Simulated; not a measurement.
Nb2OSSe as a free-standing sheet: computed properties

Nb$_{2}$OSSe:
```
Nb2OSSe
1.0
    4.10500     0.00000     0.00000
    0.00000     4.10500     0.00000
    0.00000     0.00000    33.00000
O Nb Se S
1 2 1 1
Direct
  0.00000   0.00000   0.51340
  0.00000   0.50000   0.50245
  0.50000   0.00000   0.50245
  0.50000   0.50000   0.44893
  0.50000   0.50000   0.55107
```
The run is spin-polarised; directions of the spins, atom by atom: 0 ↑ ↓ 0 0.
Free-standing layer in the xy plane with vacuum along z and no interaction between images.

Method: the unnamed program at the r²SCAN+D4 level (PAW). Lattice and atoms are relaxed at this level; other levels are named.

**Structure**

```json
{
 "In-plane lattice": "a = 4.105 Å",
 "distance_between_the_outermost_nuclei": "3.37 Å"
}
```

**Electronic structure**

```json
{
  "electronic_character": "metallic",
  "work_function": "5.49 from the upper, 4.89 eV from the lower vacuum level",
  "step_of_the_vacuum_level_across_the_layer": "0.60 eV"
}
```

**Magnetism**

```json
{
 "magnetic_order": "antiferromagnetic",
 "net_moment": "0.00 μB per atom"
}
```

Space group P4mm (V2Se2O-type). The layer was typed in or built on a layer type; whether it exists free-standing was not checked. Symmetry was held in the r²SCAN+D4 relaxation, as lowered by the spin order; its stability against distortions is not shown here. Magnetic state: antiferromagnetic, chosen from 3 collinear starts compared on coarse meshes (ties went to the first, and starts can fall back to one state), not a proven ground state. Other orbital occupations within this spin state were not tried. No Hubbard U is applied.

Potentials: the later of the program's two PAW sets.
